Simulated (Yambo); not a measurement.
Yambo run on GaAl3N4 (space group P-43m, No. 215). The wavefunctions come from this Quantum ESPRESSO step (PBE, PseudoDojo stringent norm-conserving files, scalar-relativistic):

```
&CONTROL
  calculation = 'nscf'
  pseudo_dir = './pseudo'
  outdir = './out'
/
&SYSTEM
  ibrav = 0
  nat = 8
  ntyp = 3
  ecutwfc = 114.0
  ecutrho = 456.0
  occupations = 'fixed'
  force_symmorphic = .true.
  nbnd = 287
/
&ELECTRONS
  conv_thr = 8e-09
  diago_full_acc = .true.
  diago_thr_init = 1e-08
/
ATOMIC_SPECIES
N 14.0070 N.upf
Al 26.9815 Al.upf
Ga 69.7230 Ga.upf
CELL_PARAMETERS angstrom
  4.407138005000   0.000000000000   0.000000000000
  0.000000000000   4.407138005000   0.000000000000
  0.000000000000   0.000000000000   4.407138005000
ATOMIC_POSITIONS crystal
N   0.744674012200   0.744674012200   0.255325987800
N   0.744674012200   0.255325987800   0.744674012200
N   0.255325987800   0.255325987800   0.255325987800
N   0.255325987800   0.744674012200   0.744674012200
Al   0.500000000000   0.500000000000   0.000000000000
Al   0.000000000000   0.500000000000   0.500000000000
Al   0.500000000000   0.000000000000   0.500000000000
Ga   0.000000000000   0.000000000000   0.000000000000
K_POINTS automatic
4 4 4 0 0 0
```

Yambo input:

```
rim_cut
gw0
dyson
el_el_corr
HF_and_locXC
ppa
em1d
RandQpts= 1000000
RandGvec= 1 Ry
EXXRLvcs= 114 Ry
VXCRLvcs= 456 Ry
Chimod= "HARTREE"
% BndsRnXp
 5 | 286 |
%
NGsBlkXp= 12 Ry
% LongDrXp
 1.0 | 1.0 | 1.0 |
%
PPAPntXp= 27.2114 eV
% GbndRnge
 1 | 286 |
%
GTermKind= "BG"
DysSolver= "n"
ExtendOut
% QPkrange
 1 | 1 | 25 | 26 |
 3 | 3 | 25 | 26 |
 6 | 6 | 25 | 26 |
 10 | 10 | 25 | 26 |
%
```

k points by index: 1 = Γ, 3 = X, 6 = M, 10 = R.

Table of the .qp output:

```
#    K-point    Band    Eo [eV]    E [eV]    E-Eo [eV]    Vxc [eV]    Vnlxc [eV]    Sc|Eo [eV]    Sc|E [eV]    dSc/dw|Eo [eV]    Re(Z)    Im(Z)
#
    1    25    0.000000    -0.799890    -0.799890    -17.28789    -21.05543    2.757762    2.967655    -7.139496    0.792158    -0.001179
    1    26    3.449768    3.760467    0.310699    -10.15080    -6.049145    -3.730639    -3.790960    -5.281615    0.837453    -0.971876E-3
    3    25    -0.931944    -1.889964    -0.958020    -16.58202    -20.73296    2.939516    3.192919    -7.196810    0.790838    -0.001229
    3    26    5.621553    6.191051    0.569499    -12.34906    -7.604764    -4.049883    -4.174798    -5.967615    0.820137    -0.001094
    6    25    -0.528473    -1.395892    -0.867420    -17.01894    -20.93912    2.824009    3.052759    -7.175172    0.791336    -0.001202
    6    26    7.329166    8.356712    1.027546    -15.48094    -9.510411    -4.683111    -4.942988    -6.881196    0.798159    -0.001315
    10    25    -0.373024    -1.205603    -0.832579    -17.33997    -21.15331    2.761817    2.980758    -7.154857    0.791804    -0.001192
    10    26    5.558384    6.291671    0.733288    -13.83994    -8.770096    -4.181010    -4.336554    -5.771355    0.825018    -0.001004
```
(The two width columns are left out.) Convergence of these settings isn't established.

Spin-orbit coupling is not included.

Geometry relaxed with PBEsol.

The structure is a Materials Project entry; no match was found in the copy of COD used, and its stability was not checked.
